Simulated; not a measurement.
Na2Se (anti-fluorite)

```
Na2Se
1.0
    0.00000     3.39131     3.39131
    3.39131     0.00000     3.39131
    3.39131     3.39131     0.00000
Na Se
2 1
Cartesian
  1.69566   1.69566   1.69566
  5.08697   5.08697   5.08697
  0.00000   0.00000   0.00000
```

Scan: atom 2 (Na, nearest neighbour Se at 2.937 Å; its periodic images, 4.8 Å or more away, move with it) is displaced along Cartesian z, direction (0.000, 0.000, 1.000) in Cartesian axes, by s. The other atoms stay.

Calculation: r2SCAN (plane waves to 500 eV, PAW, scalar-relativistic). k mesh 7×7×7 (Γ-centred), Fermi-Dirac smearing 0.05 eV. E stands for the smeared free energy. Compression counts positive. F∥ is the force on the atom along that direction. Na2Se was relaxed with its symmetry unable to fall. ΔE is measured from the undisplaced structure.

```tsv
s (Å)	P (GPa)	F∥ (eV/Å)	ΔE (eV/cell)
-0.590	…	1.240	0.364
-0.472	…	0.989	0.232
-0.354	…	0.739	0.130
-0.236	0.29	0.491	…
-0.118	0.07	0.245	0.014
0.000	0.00	0.000	0.000
0.118	0.07	-0.245	0.014
0.236	0.29	-0.491	…
0.354	…	-0.739	0.130
0.472	…	-0.989	0.232
0.590	…	-1.240	0.364
```

Question: What belongs in the gaps?

Answer: 
- -0.590, P (GPa): 1.69
- -0.472, P (GPa): 1.11
- -0.354, P (GPa): 0.63
- -0.236, ΔE (eV/cell): 0.058
- 0.236, ΔE (eV/cell): 0.058
- 0.354, P (GPa): 0.63
- 0.472, P (GPa): 1.11
- 0.590, P (GPa): 1.69

(A displaced cell: forces are minus the slopes of the energy, force constants its curvatures, and phonons follow from these.)
